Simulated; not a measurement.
Y2Te3 in space group Fddd (No. 70; Y on 16g, Y on 16g, Te on 16e, Te on 32h), PBE (plane waves, PAW), all energies at zero smearing, with the estimated change up to a 700 eV cutoff added, with one set of potentials and settings (totals compare only within such a set). Cell of 20 atoms (8 Y, 12 Te): -114577.842 eV.

```
element                reference phase  E (eV/atom)
-------  -----------------------------  -----------
Y        P6_3/mmc, 2 atoms in the cell   -3848.6668
Te         P3_221, 3 atoms in the cell   -6979.9590
```

Formation energy per atom, worked out: (-114577.842 − 8×(-3848.6668) − 12×(-6979.9590))/20 = -1.450 eV/atom (-140 kJ per mol of atoms), at 0 K, without zero-point energy or fitted corrections.

The first step of the workflow began from a Materials Project structure, measured or hypothetical; the Crystallography Open Database copy checked does not list it. Its standing as an ambient phase is unchecked. The cell was relaxed with PBE under the symmetry of its start; whether a distortion lowers the energy is not shown. The run is not spin-polarised. The references are the lowest solids computed at this level, not always the standard phases. Scalar-relativistic: spin–orbit coupling is off unless named, which matters more the heavier the elements.

Potentials: the later of the program's two PAW sets.
